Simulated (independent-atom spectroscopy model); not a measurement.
k-ratios are calculated against notional pure-element standards by Monte Carlo with 8000 tracks; absorption is included, secondary fluorescence is not, and H to Be give no line.

Q: At 10 keV and take-off angle 40° a compound of density 7.228 g/cm³ gives the k-ratios Pr Lα 0.468, Si Kα 0.0991, Pd Lα 0.366. It holds only these elements. What is its simplest formula?

A: The composition follows by iterating the matrix correction: PrSiPd, with mass fractions Pr 51.2 %, Si 10.2 %, Pd 38.6 %. The matrix corrections, mass fraction over k-ratio, are Pr 1.09, Si 1.03, Pd 1.06; the escaping fractions of the generated X-rays are Pr 0.96, Si 0.71, Pd 0.89.

Run: 0.47 s of CPU time on 1 thread of Intel(R) Xeon(R) Processor @ 2.60GHz (shared host), peak memory 0.87 GiB. The time includes the standards where they had not yet been cached.
